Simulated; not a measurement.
# Cd2TeO: competing structures

All numbers below come from DFT PBE, scalar-relativistic, plane waves, PAW. All cells share a 420 eV cutoff and Γ-centred k meshes spaced at most about 0.3 Å⁻¹ (about 0.25 or finer for metals, 2π included). No spin polarisation.

Energies over the elements count from the elements' standard structures at the same level (O₂ as a molecule), with no fitted energy shifts.

Temperature and zero-point effects are left out. The comparison covers the computed candidates alone. These runs have no spin–orbit coupling, which can matter for Te. The zero gap of Pna2_1, I-42d, P-4m2, P6/mmm, P4/mmm at 20.4 Å³/atom may come from the functional, which often closes small gaps. The reference form of Te is held partly by dispersion forces, which this level lacks.

Invented guesses were relaxed alike, and ends that match in structure were merged. ΔE counts from the first row. Coordination counts O or Te atoms around Cd (for each partner element, those within 1.25 times its shortest distance or 1.15 times the sum of covalent radii, where it is the nearest in units of that sum or under 1.3; the shortest distance is added where it is long for a bond; a slash parts the counts of unlike sites). The ends were matched against large subsets of the Crystallography Open Database and the Materials Project, so a missing match doesn't prove that a structure is unreported.

```
 #                         reached from  type and space group  atoms  Å³/atom       coordination  ΔE (meV/atom)  gap on mesh (eV)  in databases
 1  a cell proposed by chemical analogy       Pna2_1 (No. 33)     16     24.5               Cd 4              0              0.00      no match
 2  a cell proposed by chemical analogy       I-42d (No. 122)      8     24.6               Cd 4             25              0.00      no match
 3  a cell proposed by chemical analogy       P-4m2 (No. 115)      4     24.9               Cd 4            118              0.00      no match
 4                 YTmTe2 type (P4/mmm)      P4/mmm (No. 123)      4     22.1             Cd 2/4            501              0.00      no match
 5                 BaNiS2 type (P4/nmm)      P4/nmm (No. 129)      8     25.4             Cd 2/4            527              0.00      no match
 6                MnAlPd2 type (P4/mmm)      P4/mmm (No. 123)      4     19.8    Cd 8 from 2.6 Å            550              0.00      no match
 7                   NaLi2N type (Cmmm)         Cmmm (No. 65)      4     27.1               Cd 3            619              0.00      no match
 8                          random cell      P6/mmm (No. 191)      4     27.0               Cd 3            671              0.00      no match
 9                          random cell      P4/mmm (No. 123)      4     22.4  Cd 4/4 from 2.9 Å            793              0.00      no match
10                GaCo2Ni type (P4/mmm)      P4/mmm (No. 123)      4     20.4               Cd 4            806              0.00      no match
```

The lowest: Space group Pna2_1 (No. 33), orthorhombic, a = 7.171 Å, b = 8.144 Å, c = 6.721 Å. Cd on its first site is surrounded by 2 O at 2.24–2.25 Å and 2 Te at 2.89 Å; around Cd on its second site lie 2 O at 2.23 Å and 2 Te at 2.85–2.88 Å; Te has 4 Cd at 2.85–2.89 Å; O has 4 Cd at 2.23–2.25 Å. Its energy over the elements is −0.68 eV/atom. Whether it is stable depends on the other phases of the system, which aren't compared here. An observed structure of this formula, if there is one, may be missing.

```cif
data_structure
_symmetry_space_group_name_H-M 'Pna2_1'
_symmetry_Int_Tables_number 33
_cell_length_a 7.1705
_cell_length_b 8.1441
_cell_length_c 6.7205
_cell_angle_alpha 90.000
_cell_angle_beta 90.000
_cell_angle_gamma 90.000
_cell_volume 392.46
loop_
_atom_site_label
_atom_site_type_symbol
_atom_site_symmetry_multiplicity
_atom_site_Wyckoff_symbol
_atom_site_fract_x
_atom_site_fract_y
_atom_site_fract_z
_atom_site_occupancy
Cd1 Cd 4 a 0.13165 0.66442 0.42755 1
Cd2 Cd 4 a 0.53380 0.41303 0.32600 1
Te1 Te 4 a 0.89377 0.38411 0.50312 1
O1 O 4 a 0.43373 0.62923 0.50043 1
```

The second: Space group I-42d (No. 122), tetragonal, a = 5.884 Å, c = 11.357 Å. Around Cd lie 2 O at 2.25 Å and 2 Te at 2.86 Å; Te has 4 Cd at 2.86 Å; around O lie 4 Cd at 2.25 Å. Counting O or Te atoms around Cd, the first and the second both have Cd 4. Cells relaxed within their symmetry can be saddle points. Some types were kept out of the candidates beforehand, so the set may lack a known form.
